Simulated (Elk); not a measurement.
An Elk run on YIn with settings drawn from a wide range, so not all are converged; totals and levels move with the basis, and no second program has checked them. Theory: DFT, Wu-Cohen GGA, all-electron APW+lo, Dirac cores, scalar-relativistic bands with second-variational spin-orbit coupling in Elk 11.2.3 with local patches. Elk's input is in atomic units.

Command: `OMP_NUM_THREADS=1 elk`

```
tasks
  0
  110
  115

xctype
  26

rgkmax
  7

gmaxvr
  12

lmaxapw
  9

lmaxo
  6

lmaxi
  3

nrmtscf
  1

nempty
  6

epspot
  1e-05

epsengy
  1e-05

maxscl
  100

swidth
  0.0005

stype
  0

lradstp
  2

mixtype
  1

hmaxvr
  4

nxlo
  1

tforce
  .false.

spinorb
  .true.

sppath
  './'

avec
  7.10254924785 0.00000000000 0.00000000000
  0.00000000000 7.10254924785 0.00000000000
  0.00000000000 0.00000000000 7.10254924785

atoms
  2
  'Y.in'
  1
  0.500000000000 0.500000000000 0.500000000000   0.000 0.000 0.000
  'In.in'
  1
  0.000000000000 0.000000000000 0.000000000000   0.000 0.000 0.000

ngridk
  6 6 6
```

Muffin-tin radii in the species files: Y 2.60, In 2.60 bohr.

The geometry is COD entry 1539397, unchecked; take it as a test cell. The listed cell was then made from it by scaling, straining or moving an atom.

Q: What does the run give?

A: It refused before any iteration.
```
Error(init0): requested spin-polarised run with spin-unpolarised
 exchange-correlation functional
```

Timing: the Elk run behind this (2 atoms in its input) lasted 0.02 s of wall time on one thread (processor not recorded).
